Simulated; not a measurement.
ZrB2:
```xyz
3
Lattice="3.1549 0.0000 0.0000 -1.5774 2.7322 0.0000 0.0000 0.0000 3.5070" Properties=species:S:1:pos:R:3 pbc="T T T"
Zr     0.0000     0.0000     0.0000
B      0.0000     1.8215     1.7535
B      1.5774     0.9107     1.7535
```

Relaxed with PBEsol.

Question: Decompose the optical modes at the zone centre into irreducible representations, and say which are infrared and Raman allowed.

Answer: Point group 6/mmm: Γ_opt = A2u + B1g + E1u + E2g. Infrared: A2u, E1u. Raman: E2g.

Question: Assign frequencies (DFPT, PBEsol in a plane-wave PAW code).

Answer: E1u 462, A2u 481, B1g 566, E2g 786 cm⁻¹.

Subscripts of B labels follow the axes of the standard setting.

Space group P6/mmm. The PBEsol relaxation kept the symmetry of its start. No spin polarisation was allowed. As this level gives no gap, phonon frequencies hold no LO–TO term and depend on the k-mesh and smearing (Fermi–Dirac, 0.1 eV here).

Potentials: the earlier of the program's two PAW sets. The files were generated under PBE; for other functionals the program regenerates the frozen cores, and for LDA and PBEsol the local potential too.
